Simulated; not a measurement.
Relaxed-ion elastic tensor of HgSe (zinc blende, F-43m) in GPa (Voigt order), DFT-r²SCAN with PAW potentials; density 7.85 g/cm³, 29.55 Å³ per atom.

```
59.5  45.4  45.4   0.0   0.0   0.0
45.4  59.5  45.4   0.0   0.0   0.0
45.4  45.4  59.5   0.0   0.0   0.0
 0.0   0.0   0.0  21.1   0.0   0.0
 0.0   0.0   0.0   0.0  21.1   0.0
 0.0   0.0   0.0   0.0   0.0  21.1
```

Question: Is the crystal mechanically stable?

Answer: Yes: the smallest eigenvalue of C is 14.1 GPa.

Question: Work out the Voigt, Reuss and Hill averages.

Answer: K_V = 50.1, K_R = 50.1, K_H = 50.1; G_V = 15.5, G_R = 11.8, G_H = 13.6 GPa.

Question: Give Young's modulus, Poisson's ratio, Pugh's ratio and the universal anisotropy index.

Answer: E = 9KG/(3K + G) = 37.5 GPa; ν = 0.38; K/G = 3.68 (ductile by the Pugh limit of 1.75); A_U = 5G_V/G_R + K_V/K_R − 6 = 1.59.

Question: Estimate the sound speeds and the Debye temperature.

Answer: v_l = √((K + 4G/3)/ρ) = 2950 m/s, v_t = √(G/ρ) = 1320 m/s, mean 1490 m/s; Θ = (h/k)(3n/4πV)^(1/3) v_m = 143 K.

Question: Give the Zener ratio and Young's modulus along [100], [110] and [111].

Answer: A = 2C44/(C11 − C12) = 2.99; 1/E = S11 − 2(S11 − S12 − S44/2)Γ with Γ = 0, 1/4, 1/3 gives 20.2, 38.7, 55.6 GPa.

Question: Solve the Christoffel equation for the three sound speeds along [100], [110], [111].

Answer: Eigenvalues of C_ijkl n_j n_l equal ρv². In km/s, slowest first: [100] 1.64, 1.64, 2.75; [110] 0.95, 1.64, 3.06; [111] 1.22, 1.22, 3.16.

The cell was relaxed with r²SCAN under the symmetry of its start; of distortions, only those at the zone centre were tested. As this level gives no gap, shear constants depend on the k-mesh and smearing (Fermi–Dirac, 0.1 eV here). Spin–orbit coupling is left out wherever it is not named.

Potentials: the later of the program's two PAW sets.
